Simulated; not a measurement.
BN in space group R3m (No. 160; B on 3a, N on 3a) at seven volumes, LDA (plane waves, PAW), shape and atoms relaxed at each. One row is withheld.

```tsv
V (Å³/atom)	P (GPa)
7.869	4.44
8.128	2.46
8.388	1.01
8.647	-0.01
8.906	-0.69
9.166	?
9.425	-1.36
```

Q: Fit the shown pressures and predict the withheld one.

A: P = (3/2)B₀(x^(7/2) − x^(5/2))[1 + (3/4)(B′ − 4)(x − 1)] with x = (V₀/V)^(2/3). Least squares on the six rows gives V₀ = 8.645 Å³/atom, B₀ = 28.2 GPa, B′ = 12.02. At V = 9.166, x = 0.9617 and P = -1.13 GPa. The run itself gave -1.12 GPa.

The first step of the workflow began from a Materials Project structure, measured or hypothetical; the Crystallography Open Database copy checked does not list it. It is not the phase usual at ambient conditions (space group No. 186, 194, 216). The LDA relaxation kept the symmetry of its start; phonons on a q-mesh show no instability. A crystal of weakly bound layers computed without a dispersion correction: the cell and the soft elastic constants depend strongly on that.

Potentials: the earlier of the program's two PAW sets. The files were generated under PBE; for other functionals the program regenerates the frozen cores, and for LDA and PBEsol the local potential too.
